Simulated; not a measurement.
## MgH₄Cl₂O₁₀: a run for the field gradients

```yaml
crystal:
  lattice:
    - [7.19388, -2.609305, 0.0]
    - [7.19388, 2.609305, 0.0]
    - [-1.6983756905, 0.0, 5.166034051]
  atoms:
    - { symbol: Mg, position: [0.0, 0.0, 0.5] }
    - { symbol: H, position: [-0.0056488844, 0.2949261075, 0.3164603636] }
    - { symbol: H, position: [0.7050738925, 1.0056488844, 0.6835396364] }
    - { symbol: H, position: [1.0056488844, 0.7050738925, 0.6835396364] }
    - { symbol: H, position: [0.2949261075, -0.0056488844, 0.3164603636] }
    - { symbol: Cl, position: [0.6191406987, 0.6191406987, 0.8709313413] }
    - { symbol: Cl, position: [0.3808593013, 0.3808593013, 0.1290686587] }
    - { symbol: O, position: [0.8764408614, 0.8764408614, 0.6078040854] }
    - { symbol: O, position: [0.1235591386, 0.1235591386, 0.3921959146] }
    - { symbol: O, position: [0.3424582762, 0.3424582762, 0.8474826802] }
    - { symbol: O, position: [0.6575417238, 0.6575417238, 0.1525173198] }
    - { symbol: O, position: [0.783862833, 0.3289431934, 0.791509888] }
    - { symbol: O, position: [0.6710568066, 0.216137167, 0.208490112] }
    - { symbol: O, position: [0.216137167, 0.6710568066, 0.208490112] }
    - { symbol: O, position: [0.3289431934, 0.783862833, 0.791509888] }
    - { symbol: O, position: [0.3040701761, 0.3040701761, 0.2467490235] }
    - { symbol: O, position: [0.6959298239, 0.6959298239, 0.7532509765] }
kpoints:
  mp_grid: { grid: [5, 5, 5] }
scf:
  occupations: { method: fermi_dirac, width: 0.02 }
hamiltonian:
  xc: pbe
  pseudopotentials: { kind: nc }
output:
  forces: true
  stress: true
  populations: true
  efg:
    quadrupole_moments_barn: { Mg: 0.1994, H: 0.00285783, Cl: -0.08112, O: -0.02558 }
    contact_densities: true
```

```sh
dft run input.yaml --threads 1 --pin off --max-ram 3072MiB --backend cpu --events-out ev --progress --plain --runs-dir out
```

(1) Does this calculation finish, and if not, why?

Results:

(1) The input was rejected before any iteration. The program says:

```
Error: output.efg without hamiltonian.pseudopotentials.kind: paw|paw_fr|all_electron or hamiltonian.pseudopotentials.kind: all_electron — the all-electron EFG reconstruction needs the PAW one-centre densities; drop the efg request, or set kind: paw (paw_fr under spin-orbit coupling) (under a functional that reads the kinetic-energy density, kind: paw is refused in some combinations and carries risks of its own in the rest: see hamiltonian.xc for the refusals and hamiltonian.pseudopotentials.kind for the risks, both in the input reference; kind: paw is refused beside gw.static_remainder)
```

Against a sound input the change was `hamiltonian.pseudopotentials`: {kind: paw} → {kind: nc}.

With the sound settings the run converges and gives V_zz (10²¹ V/m²) Mg -1.87 (η 0.13), H 3.83 (η 0.14), Cl -1.84 (η 0.93), O8 -15.89 (η 0.66), O10 19.68 (η 0.10), O12 19.94 (η 0.04), among others; a site carries the number of its first atom in the input. These hold for the positions as typed, which a relaxation reached. The lattice is static: at room temperature water may turn and average the couplings of its hydrogen. The database positions were far from equilibrium, so the relaxed structure may not be the compound's real one.
